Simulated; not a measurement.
MgSnO3:
```yaml
crystal:
  lattice:
    - [3.95068, 0.00000, 0.00000]
    - [0.00000, 3.95068, 0.00000]
    - [0.00000, 0.00000, 3.95068]
  atoms:
    - { symbol: Mg, position: [0.00000, 0.00000, 0.00000] }
    - { symbol: Sn, position: [0.50000, 0.50000, 0.50000] }
    - { symbol: O, position: [0.00000, 0.50000, 0.50000] }
    - { symbol: O, position: [0.50000, 0.50000, 0.00000] }
    - { symbol: O, position: [0.50000, 0.00000, 0.50000] }
```

Relaxed with LDA. Special points in fractions of this cell's reciprocal vectors: Γ (0.000, 0.000, 0.000); X (0.000, 0.500, 0.000); M (0.500, 0.500, 0.000); R (0.500, 0.500, 0.500).

### Question
List the band energies nearest the valence-band maximum at these points for LDA in a plane-wave PAW code.

### Answer
In eV from the valence-band maximum; about four levels below and three above (degenerate sets whole), none deeper than 8.9 eV; points with the same levels are listed once.

```csv
k,below,above
Γ,-1.28 -1.28 -1.28 -1.17 -1.17 -1.17,1.06 2.78 9.00 9.00
X,-1.69 -1.69 -1.66 -1.18 -1.18,4.37 5.22 6.86
M,-1.58 -1.58 -0.53 -0.03,4.73 7.15 7.15
R,-0.51 -0.51 0.00 0.00 0.00,2.55 7.69 7.69 7.69
```

Space group Pm-3m (cubic perovskite). The cell is a constructed one: a structure type filled with these elements; neither database checked (COD, Materials Project) lists it. Whether it is the stable phase at ambient conditions was not checked. The cell was relaxed with LDA under the symmetry of its start. At this level the phase is dynamically unstable (imaginary phonons). Scalar-relativistic: spin–orbit coupling is off unless named, which matters more the heavier the elements.

Potentials: the earlier of the program's two PAW sets. The files were generated under PBE; for other functionals the program regenerates the frozen cores, and for LDA and PBEsol the local potential too.
